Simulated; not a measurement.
MgCl2:
```
MgCl2
1.0
    1.82143     1.05160     6.08446
   -1.82143     1.05160     6.08446
    0.00000    -2.10320     6.08446
Mg Cl
1 2
Direct
  0.00000   0.00000   0.00000
  0.25855   0.25855   0.25855
  0.74145   0.74145   0.74145
```

Relaxed with r²SCAN. Special points in fractions of this cell's reciprocal vectors: Γ (0.000, 0.000, 0.000); T (0.500, 0.500, 0.500); H2 (0.813, 0.187, 0.500); H0 (0.500, -0.187, 0.187); L (0.500, 0.000, 0.000); S0 (0.343, -0.343, 0.000); S2 (0.657, 0.000, 0.343); F (0.500, 0.000, 0.500).

### Question
List the band energies nearest the valence-band maximum at these points for DFT-r²SCAN with PAW potentials.

### Answer
In eV from the valence-band maximum; about four levels below and three above (degenerate sets whole), none deeper than 8.9 eV; points with the same levels are listed once.

```
k                           below                  above
--  -----------------------------  ---------------------
Γ   -0.64 -0.64 -0.19 -0.19 -0.01  6.47 7.87 10.87 10.87
T         -0.60 -0.60 -0.25 -0.25        7.50 7.91 10.91
H2        -2.30 -1.65 -0.65 -0.63        8.62 9.60 10.19
L         -1.25 -1.24 -0.86 -0.65         7.78 9.00 9.86
S0        -2.42 -1.67 -0.65 -0.64        8.62 9.79 10.22
F         -1.33 -1.04 -0.54 -0.39         7.30 8.33 8.71
```

Space group R-3m. The workflow started from a Materials Project entry (that database holds measured and hypothetical structures alike); the Crystallography Open Database files this formula in space group No. 166, but the cells were not matched. Its standing as an ambient phase is unchecked. The cell was relaxed with r²SCAN under the symmetry of its start; its stability against distortions is not shown here. A crystal of weakly bound layers computed without a dispersion correction: the cell and the soft elastic constants depend strongly on that.

Potentials: the later of the program's two PAW sets.
